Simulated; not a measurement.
La2CuO4 (space group Cmce)

```
CELL_PARAMETERS angstrom
      2.63330    -6.50915     0.00000
      2.63330     6.50915     0.00000
      0.00000     0.00000     5.44465
ATOMIC_POSITIONS crystal
  La 0.36133 0.63867 0.98704
  La 0.63867 0.36133 0.01296
  La 0.13867 0.86133 0.48704
  La 0.86133 0.13867 0.51296
  Cu 0.00000 0.00000 0.00000
  Cu 0.50000 0.50000 0.50000
  O  0.25968 0.24032 0.75000
  O  0.74032 0.75968 0.25000
  O  0.24032 0.25968 0.25000
  O  0.75968 0.74032 0.75000
  O  0.81424 0.18576 0.94469
  O  0.18576 0.81424 0.05531
  O  0.68576 0.31424 0.44469
  O  0.31424 0.68576 0.55531
```

This relaxed cell (volume V₀) is scaled evenly in all directions, its shape held. The atoms relax within the cell's symmetry.

Computed with PBEsol (plane waves to 420 eV, PAW, scalar-relativistic). k mesh 8×8×7 (Γ-centred), Fermi-Dirac smearing 0.05 eV. The energy includes the smearing's −TS. With the shape held, the modulus is that of even scaling; a crystal free to change shape is softer. La2CuO4 is run without spin polarisation and with no Hubbard U. La2CuO4 was relaxed with its symmetry unable to fall. ΔE is measured from the relaxed starting cell. The last digit holds for this mesh only.

```tsv
V (Å³/atom)	ΔE (meV/atom)
11.999	71.3
12.265	43.6
12.532	23.5
12.799	10.0
13.065	2.4
13.332	0.0
13.599	2.2
13.865	8.5
14.132	18.3
14.399	31.3
14.665	47.0
```

Problem. What is the fitted pressure derivative B₀′?

Solution. 5.2.

Problem. What bulk modulus at fixed cell shape B₀ follows from a third-order Birch-Murnaghan fit?

Solution. 138 GPa.

(Under strain, the slope of the energy per volume gives the stress and its curvature an elastic modulus.)
